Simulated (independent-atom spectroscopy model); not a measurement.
Model calculation of the refractive index n = 1 − δ + i β from Henke atomic scattering factors, independent atoms; the tables cover 30 eV to 30 keV.

The intended calculation: As₃Pd₄Pb, density 9.462 g/cm³, photon energy 524.9 eV.

Q: This was typed. What does the program do?

```yaml
formula: As3Pd4Pb
density: 9.462   # g/cm3
photon_energy: 0.5249   # eV
```

A: It refuses the input: photon energy outside the tables. The energy was typed in keV where eV is read. The sound input gives δ = 2.846e-03 and β = 2.607e-03.
